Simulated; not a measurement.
A trial cell of MgRh was relaxed with PBE (plane waves to 420 eV, PAW, scalar-relativistic).

Before: P4/nmm, origin choice 1 (No. 129), tP4; a = 3.6007 Å, b = 3.6007 Å, c = 4.5372 Å, α = 90.00°, β = 90.00°, γ = 90.00°.

After relaxation:

Simulated powder pattern, Co Kα, λ = 1.79026 Å (kinematic, ideal powder, no thermal factors, no anomalous dispersion; the 24 strongest lines at most, above 1 %, up to 2θ = 90°):

```
2θ (°)  I/Imax (%)
------  ----------
33.32           51
47.84          100
59.55           13
69.98           16
79.75           17
89.22           35
```

Q: Identify the relaxed structure from its pattern: crystal system, space group and cell.

A: Cubic, Pm-3m (No. 221), cP2, CsCl type; a = b = c = 3.122 Å, α = β = γ = 90.00°. Sites: Mg 1b (0.500, 0.500, 0.500); Rh 1a (0.000, 0.000, 0.000).

Q: Index the strongest lines.

A: 33.32° (100), 47.84° (110), 69.98° (200), 79.75° (210), 89.22° (211).

No spin polarisation in the result.

The run could not lose the symmetry of its start; a randomly shaken copy of 4 atoms returns to this structure.
